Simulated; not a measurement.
## Property card for K2Te

K₂Te:
```
K2Te
1.0
    0.00000     4.11628     4.11628
    4.11628     0.00000     4.11628
    4.11628     4.11628     0.00000
Te K
1 2
Direct
  0.00000   0.00000   0.00000
  0.25000   0.25000   0.25000
  0.75000   0.75000   0.75000
```

Space group Fm-3m (No. 225), anti-fluorite; conventional cell a = b = c = 8.2326 Å, α = β = γ = 90.00°.

Method: plane-wave PAW PBE. The cell and atoms are relaxed at this level. Other levels are named where they apply.

**Cell and energy**

| Item | Value |
|---|---|
| Volume per atom | 46.50 Å³ |
| Density | 2.45 g/cm³ |
| Formation energy from the elements (no fitted shifts) | -1.03 eV/atom |

**Electronic structure**

| Item | Value |
|---|---|
| Band gap | 2.14 eV (indirect) |
| Valence-band maximum | at L |
| Conduction-band minimum | at Γ |
| Smallest direct gap on the standard path | 2.19 eV |
| Electron effective mass | 0.30 mₑ (isotropic) |

**Mechanics**

| Property | Value |
|---|---|
| Bulk modulus (Birch–Murnaghan fit) | 13.1 GPa |
| Pressure derivative B′ | 4.4 |

The workflow started from an entry of the Crystallography Open Database (COD). Its standing as an ambient phase is unchecked. The cell was relaxed with PBE under the symmetry of its start; its stability against distortions is not shown here. The references are the lowest solids computed at this level, not always the standard phases. Spin–orbit coupling is left out wherever it is not named.

Potentials: the later of the program's two PAW sets.
